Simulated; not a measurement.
The relaxed structure here is a generated cell of Mo2N: the first start was made by placing the elements on the sites of a structure type, and the end was not matched to a known phase here, so it may be hypothetical.

A relaxed structure of Mo₂N. These are r2SCAN (plane waves to 500 eV, PAW, scalar-relativistic) values and carry that method's errors.

```cif
data_Mo4N2
_chemical_formula_sum 'Mo4 N2'
_space_group_name_H-M_alt 'P 1'
_space_group_IT_number 1
_cell_length_a 4.83812
_cell_length_b 5.18391
_cell_length_c 2.90349
_cell_angle_alpha 90.000
_cell_angle_beta 90.000
_cell_angle_gamma 90.000
loop_
_space_group_symop_operation_xyz
  'x, y, z'
loop_
_atom_site_label
_atom_site_type_symbol
_atom_site_fract_x
_atom_site_fract_y
_atom_site_fract_z
_atom_site_occupancy
Mo1 Mo 0.76407 0.32208 0.00000 1
Mo2 Mo 0.73593 0.82208 0.50000 1
Mo3 Mo 0.26407 0.17792 0.50000 1
Mo4 Mo 0.23593 0.67792 0.00000 1
N1 N 0.00000 0.00000 0.00000 1
N2 N 0.50000 0.50000 0.50000 1
```

Q: Find the space group and the Wyckoff positions (tolerance 0.01 Å).

A: Space group Pnnm (No. 58); a = 4.8381 Å, b = 5.1839 Å, c = 2.9035 Å, α = 90.00°, β = 90.00°, γ = 90.00°

```tsv
atom	site	symmetry	x	y	z
Mo	4g	..m	0.2359	0.6779	0.0000
N	2a	..2/m	0.0000	0.0000	0.0000
```

This is the AFLOW prototype AB2_oP6_58_a_g (as in Fe2C).

Q: Give the shortest distances between elements (the closest pairs, up to four, under 3.6 Å).

A: Mo–N 2.02 Å; Mo–Mo 2.90 Å; N–N 2.90 Å.

```json
{
 "volume_per_atom": "12.14 Å³",
 "band_gap": "no gap (metallic)",
 "Density of states at the Fermi level": "about 0.59 states/eV/atom (0.05 eV Fermi–Dirac broadening, 10×9×16 k-mesh)"
}
```

No spin polarisation in the result.

The run could not lose the symmetry of its start: the end is stationary, and may be a saddle point rather than a minimum.
